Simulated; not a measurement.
HfSO:
```
CELL_PARAMETERS angstrom
      5.68103     0.00000     0.00000
      0.00000     5.68103     0.00000
      0.00000     0.00000     5.68103
ATOMIC_POSITIONS crystal
  Hf 0.67994 0.82006 0.17994
  Hf 0.82006 0.17994 0.67994
  Hf 0.17994 0.67994 0.82006
  Hf 0.32006 0.32006 0.32006
  S  0.91880 0.41880 0.08120
  S  0.58120 0.58120 0.58120
  S  0.41880 0.08120 0.91880
  S  0.08120 0.91880 0.41880
  O  0.40480 0.59520 0.09520
  O  0.09520 0.40480 0.59520
  O  0.90480 0.90480 0.90480
  O  0.59520 0.09520 0.40480
```

Tensor components refer to the Cartesian frame of this cell.

Give the proper piezoelectric stress tensor with relaxed ions from r²SCAN in a plane-wave PAW code.

In C/m², rows x, y, z, Voigt columns; mesh uncertainty up to 0.00.
```
 0.00   0.00   0.00  -0.62   0.00   0.00
 0.00   0.00   0.00   0.00  -0.62   0.00
 0.00   0.00   0.00   0.00   0.00  -0.62
```

The elastic tensor of the same run (GPa):

```csv
,1,2,3,4,5,6
1,236,109,109,0.0,0.0,0.0
2,109,236,109,0.0,0.0,0.0
3,109,109,236,0.0,0.0,0.0
4,0.0,0.0,0.0,65.8,0.0,0.0
5,0.0,0.0,0.0,0.0,65.8,0.0
6,0.0,0.0,0.0,0.0,0.0,65.8
```

Convert to strain constants d = e·S.

In pC/N:
```
 0.0   0.0   0.0  -9.4   0.0   0.0
 0.0   0.0   0.0   0.0  -9.4   0.0
 0.0   0.0   0.0   0.0   0.0  -9.4
```

Space group P2_13. The first step of the workflow began from a Materials Project structure, measured or hypothetical; the Crystallography Open Database copy checked does not list it. Its standing as an ambient phase is unchecked. The cell was relaxed with r²SCAN under the symmetry of its start; phonons on a q-mesh show no instability. The run is not spin-polarised. Spin–orbit coupling is left out wherever it is not named.

Potentials: the earlier of the program's two PAW sets.
